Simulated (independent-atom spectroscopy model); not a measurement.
Simulated characterisation of K₂Te₃

Density 4.006 g/cm³ (from a DFT-relaxed cell); formula mass 461 g/mol; mass fractions K 17.0 %, Te 83.0 %.

**Electron backscattering and penetration.** Monte Carlo simulation with 6000 electron tracks, free-atom Dirac elastic cross sections and the Joy-Luo stopping power; no straggling, secondaries or channelling.

Beam tilt 70° from the normal.

| beam (keV) | backscatter coefficient | mean exit energy / beam energy | depth holding 99 % of tracks (nm) | median deposition depth (nm) | radius holding 90 % of exits (nm) |
| --- | --- | --- | --- | --- | --- |
| 2 | 0.59 | 0.77 | 63 | 13 | 40 |
| 3 | 0.61 | 0.78 | 110 | 24 | 69 |
| 10 | 0.63 | 0.83 | 690 | 170 | 390 |

**Microprobe k-ratios.** k-ratios are calculated against notional pure-element standards by Monte Carlo with 8000 tracks; absorption is included, secondary fluorescence is not, and H to Be give no line.

Beam 15 keV at normal incidence, take-off angle 40°.

| line | mass share (%) | k-ratio | k / mass fraction | escaping fraction | mean depth (nm) |
| --- | --- | --- | --- | --- | --- |
| K Kα | 17.0 | 0.191 | 1.13 | 0.89 | 410 |
| Te Lα | 83.0 | 0.756 | 0.91 | 0.89 | 390 |

Timing: of two timed runs behind this (inputs of 20 atoms), the shorter took 0.38 s of wall time and the longer 0.59 s, on one thread of Intel Xeon at 2.6 GHz (Ice Lake). The hosts were shared with other jobs.
